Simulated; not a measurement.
# Relaxing TaTl₂

All numbers below come from an electronic-structure code, DFT PBE, scalar-relativistic, plane waves, PAW. (420 eV cutoff, 9×9×14 k-mesh, Gaussian smearing of 0.10 eV, no spin polarisation)

What was changed in NbB2: B → Tl, Nb → Ta on all its sites, cell and atoms relaxed.

Spin–orbit coupling is left out, which can shift energies with elements as heavy as these.

Input:

```yaml
crystal:
  lattice:
    - [5.1996227932, 0.0, 0.0]
    - [-2.5998113966, 4.5030054291, 0.0]
    - [0.0, 0.0, 2.9422499844]
  atoms:
    - { symbol: Ta, position: [0.0, 0.0, 0.0] }
    - { symbol: Tl, position: [0.3333333333, 0.6666666667, 0.5] }
    - { symbol: Tl, position: [0.6666666667, 0.3333333333, 0.5] }
basis:
  ecutwfc: 420
kpoints:
  mp_grid: { grid: [9, 9, 14] }
hamiltonian:
  xc: pbe
scf:
  occupations: { method: gaussian, width: 0.1 }
output:
  forces: true
  stress: true
  eigenvalues: true
relax:
  adjacent_minimum: "off"
  f_tol: 0.01
  max_steps: 60
  cell: { stress_tol: 0.1 }
```

F is the free energy. Steps run on the plane waves of an earlier cell, but the last one, and at times one on the way, on a freshly chosen basis, so a repeated geometry can differ a little in energy.

Steps:

```
step F − F(1) (eV) largest force component (eV/Å) V (Å³/atom) P (GPa)
   1         0.0000                           0.000       22.963     0.08
   2        -0.0017                           0.000       23.032     0.14
   3        -0.0019                           0.000       23.076    -0.09
   4        -0.0020                           0.000       23.046     0.01
   5        -0.0021                           0.000       23.046     0.01
```

Relaxed structure:

```yaml
crystal:
  lattice:
    - [5.22335, 0.00000, 0.00000]
    - [-2.61167, 4.52355, 0.00000]
    - [0.00000, 0.00000, 2.92611]
  atoms:
    - { symbol: Ta, position: [0.00000, 0.00000, 0.00000] }
    - { symbol: Tl, position: [0.33333, 0.66667, 0.50000] }
    - { symbol: Tl, position: [0.66667, 0.33333, 0.50000] }
```

It takes space group P6/mmm (No. 191, hexagonal). The conventional cell has a = 5.223 Å, b = 5.223 Å, c = 2.926 Å, α = 90.00°, β = 90.00°, γ = 120.00°. Ta (site symmetry 6/mmm) has 2 Ta at 2.93 Å and 12 Tl at 3.35 Å as nearest neighbours. Around Tl (site symmetry -6m2) lie 5 Tl at 2.93 to 3.02 Å and 6 Ta at 3.35 Å.

The run converged. The run took of the order of 13 core-seconds.